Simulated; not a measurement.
GeSe (rock salt, Fm-3m) at seven volumes, HSE06 in a plane-wave PAW code, scaled uniformly. One row is withheld.

```
V (Å³/atom)  P (GPa)
-----------  -------
20.219          6.77
20.886          3.92
21.553          2.09
22.219         -0.01
22.886         -1.80
23.552         -3.33
24.219             ?
```

Fit the shown pressures and predict the withheld one.

P = (3/2)B₀(x^(7/2) − x^(5/2))[1 + (3/4)(B′ − 4)(x − 1)] with x = (V₀/V)^(2/3). Least squares on the six rows gives V₀ = 22.205 Å³/atom, B₀ = 61.7 GPa, B′ = 3.13. At V = 24.219, x = 0.9438 and P = -4.67 GPa. The run itself gave -4.65 GPa.

The close match does not make B₀ and B′ reliable. The pressures do not follow one smooth curve: P falls less from 20.886 to 21.553 Å³/atom than over the next step. The gap on the 6×6×6 k-mesh shrinks to 0.04 eV at 21.553 and is wider on both sides, which points to a band crossing under compression. On a mesh this coarse such a crossing can make the pressure jump, and a fit across it distorts B′ most.

The workflow started from a Materials Project entry (that database holds measured and hypothetical structures alike); the Crystallography Open Database copy checked does not list it. It is not the phase usual at ambient conditions (space group No. 62). The HSE06 relaxation kept the symmetry of its start; whether a distortion lowers the energy is not shown.

Potentials: the earlier of the program's two PAW sets. The files were generated under PBE; for other functionals the program regenerates the frozen cores, and for LDA and PBEsol the local potential too.
